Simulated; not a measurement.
Property card for BAs

BAs:
```
CELL_PARAMETERS angstrom
      6.53308     0.00000     0.00000
      0.00000     3.37897     0.00000
      0.00000     0.00000     5.62078
ATOMIC_POSITIONS crystal
  B  0.16022 0.25000 0.40080
  B  0.33978 0.75000 0.90080
  B  0.83978 0.75000 0.59920
  B  0.66022 0.25000 0.09920
  As 0.83644 0.25000 0.39130
  As 0.66356 0.75000 0.89130
  As 0.16356 0.75000 0.60870
  As 0.33644 0.25000 0.10870
```

Space group Pnma (No. 62); conventional cell a = 6.5331 Å, b = 3.3790 Å, c = 5.6208 Å, α = β = γ = 90.00°.

Method: DFT-LDA with PAW potentials. Structure relaxed to zero pressure with the same functional. Other levels are named where they apply.

### Cell and energy

| Quantity | Result |
|---|---|
| Volume per atom | 15.51 Å³ |
| Density | 4.59 g/cm³ |
| Formation energy from the elements (no fitted shifts) | 0.24 eV/atom |

### Electronic structure

| Quantity | Result |
|---|---|
| Band gap | 0.38 eV (indirect) |
| Valence-band maximum | at Γ |
| Conduction-band minimum | at U (k = 0.500, 0.000, 0.500 in fractions of the reciprocal vectors) |
| Smallest direct gap on the standard path | 1.06 eV |
| Hole effective mass | 0.16, 0.47, 0.87 mₑ (principal values) |

### Mechanics

| Item | Value |
|---|---|
| Bulk modulus (Birch–Murnaghan fit) | 111 GPa |
| Pressure derivative B′ | 2.9 |
| Elastic constants (relaxed ions, GPa) | C11 = 146, C22 = 254, C33 = 222, C12 = 58.4, C13 = 115, C23 = 39.5, C44 = 82.7, C55 = 98.9, C66 = 64.1 |
| Mechanical stability | stable (all eigenvalues of C positive) |
| Hill bulk and shear moduli | 115 and 69.3 GPa |
| Young's modulus | 173 GPa |
| Poisson's ratio | 0.25 |
| Debye temperature from the elastic constants | 515 K |

### Dielectric response

| Item | Value |
|---|---|
| Electronic dielectric constant ε∞ (DFPT) | 9.25 (xx), 9.30 (yy), 8.33 (zz) |
| Static dielectric constant ε0 (ions relaxed, cell fixed) | 9.42 (xx), 9.36 (yy), 8.44 (zz) |
| Born charges (a third of the trace) | B -0.31, As +0.31 e |

### Phonons

| Item | Result |
|---|---|
| Highest zone-centre frequency (without LO–TO term) | 803 cm⁻¹ |
| Zone-centre stability | no imaginary mode at Γ |

The start of the workflow was typed in or built on a structure type; neither database checked (COD, Materials Project) lists it. It is not the phase usual at ambient conditions (space group No. 216). Symmetry was held in the LDA relaxation. The volume moved by 23 % from the start of the relaxation. Its formation energy is positive at this level, so the cell may be metastable or incomplete. The references are the lowest solids computed at this level, not always the standard phases. Scalar-relativistic: spin–orbit coupling is off unless named, which matters more the heavier the elements.

Potentials: the earlier of the program's two PAW sets. The files were generated under PBE; for other functionals the program regenerates the frozen cores, and for LDA and PBEsol the local potential too.
